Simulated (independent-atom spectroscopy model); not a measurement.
## Ion backscattering of NdNiP

Material: NdNiP, density 7.097 g/cm³ (from a DFT-relaxed cell). Calculated for a thin film: kinematic factor at the mean atomic weight, Rutherford cross section in the laboratory frame with L'Ecuyer screening, area = atoms × cross section. Energy loss, isotope splitting and nuclear resonances are left out, resolution is ideal, and atoms about as light as the ion give no peak.

Input settings:

```yaml
task: "rbs"
elements: ["Nd", "Ni", "P"]
counts: [1, 1, 1]
density: 7.097   # g/cm^3
ion: "He"
ion_energy: 2.0   # MeV
scattering_angle: 160   # deg
```

Conditions: 2 MeV ⁴He ions, scattering angle 160°.

```
energy (keV)  assignment  relative intensity  kinematic factor  cross section (b/sr)
        1208           P                 6.1            0.6040                 0.300
        1534          Ni                21.8            0.7672                  1.07
        1796          Nd               100.0            0.8979                  4.89
```

**Question.** How do the shares of the listed intensity compare with the atomic fractions?

**Answer.** Nd: 78.2 % of the intensity, 33.3 % of the atoms; Ni: 17.0 % of the intensity, 33.3 % of the atoms; P: 4.8 % of the intensity, 33.3 % of the atoms. The Rutherford cross section grows roughly as Z².
